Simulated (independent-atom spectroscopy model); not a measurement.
# Electron backscattering and penetration of SmCo₂Ge₂

Material: SmCo₂Ge₂, density 8.603 g/cm³ (from a DFT-relaxed cell). Simulated by single-scattering Monte Carlo in a thick homogeneous target (6000 tracks per energy, so values carry statistical noise): Dirac partial-wave elastic cross sections of free atoms and continuous slowing down by the Joy-Luo formula, without straggling or secondary electrons. Tracks are followed down to 3 % of the beam energy or 100 eV, whichever is larger.

Beam tilt 30° from the normal.

```tsv
beam (keV)	backscatter coefficient	mean exit energy / beam energy	depth holding 99 % of tracks (nm)	median deposition depth (nm)	radius holding 90 % of exits (nm)
5	0.40	0.72	120	34	62
7	0.39	0.72	200	58	110
30	0.41	0.74	2100	600	1200
```

Run: 1.5 s of CPU time on 1 thread of Intel(R) Xeon(R) Processor @ 2.60GHz (shared host), peak memory 0.87 GiB.
